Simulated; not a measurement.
Cr$_{2}$N:
```
CELL_PARAMETERS angstrom
      2.99038     0.00000     0.00000
     -1.49519     2.58974     0.00000
      0.00000     0.00000    30.00000
ATOMIC_POSITIONS crystal
  Cr 0.66667 0.33333 0.46539
  N  0.00000 0.00000 0.50000
  Cr 0.33333 0.66667 0.53461
```
The run is spin-polarised; directions of the spins, atom by atom: ↓ 0 ↑.
Free-standing layer in the xy plane with vacuum along z and no interaction between images.

Relaxed with r²SCAN+D4. Special points in fractions of this cell's reciprocal vectors: Γ (0.000, 0.000, 0.000); M (0.500, 0.000, 0.000); K (0.333, 0.333, 0.000).

List the band energies nearest the Fermi level at these points for plane-wave PAW r²SCAN+D4.

In eV from the Fermi level; about four levels below and three above (degenerate sets whole), none deeper than 8.9 eV; points with the same levels are listed once.

```csv
k,below,above
Γ ↑,-2.31 -2.31 -1.70 -0.14 -0.14,0.20 2.32 2.32
M ↑,-3.30 -2.08 -1.34 -1.33,0.24 0.71 1.99
K ↑,-2.67 -2.56 -1.99 -0.53,0.40 0.71 1.65
```

Space group P-3m1 (1T M2X-type). The layer was typed in or built on a layer type; whether it exists free-standing was not checked. The r²SCAN+D4 relaxation kept the symmetry of its start, as lowered by the spin order; its stability against distortions is not shown here. Magnetic state: antiferromagnetic, chosen from 2 collinear starts compared on coarse meshes (ties went to the first, and starts can fall back to one state), not a proven ground state. The program gave a warning on the electronic state, which may not be the lowest. No Hubbard U is applied. Point labels and valley counts follow the cell and symmetry of the run, lower than the named group.

Potentials: the later of the program's two PAW sets.
